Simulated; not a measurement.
Sn:
```
Sn
1.0
    6.41107     0.00000     0.00000
    0.00000     6.41107     0.00000
    0.00000     0.00000    33.00000
Sn
6
Direct
  0.50000   0.50000   0.55075
  0.50000   0.50000   0.44925
  0.77456   0.22544   0.50000
  0.77456   0.77456   0.50000
  0.22544   0.22544   0.50000
  0.22544   0.77456   0.50000
```
The layer is periodic in x and y and isolated along z.

Relaxed with r²SCAN+D4. Special points in fractions of this cell's reciprocal vectors: M (0.500, 0.500, 0.000); Γ (0.000, 0.000, 0.000); X (0.000, 0.500, 0.000).

### Question
List the band energies nearest the Fermi level at these points for r²SCAN+D4 (plane waves, PAW).

### Answer
In eV from the Fermi level; about four levels below and three above (degenerate sets whole), none deeper than 8.9 eV; points with the same levels are listed once.

| k | below | above |
|---|---|---|
| M | -1.13 -1.13 -0.90 -0.29 -0.04 | 0.17 1.36 1.88 |
| Γ | -2.45 -1.41 -1.41 -0.76 | 1.40 1.91 2.59 |
| X | -2.45 -2.14 -1.01 -0.96 | 0.46 0.59 0.91 |

Space group P4/mmm. The layer was typed in or built on a layer type; whether it exists free-standing was not checked. The r²SCAN+D4 relaxation kept the symmetry of its start; its stability against distortions is not shown here. The pairwise dispersion correction was not fitted to metals. Spin–orbit coupling is left out wherever it is not named.

Potentials: the later of the program's two PAW sets.
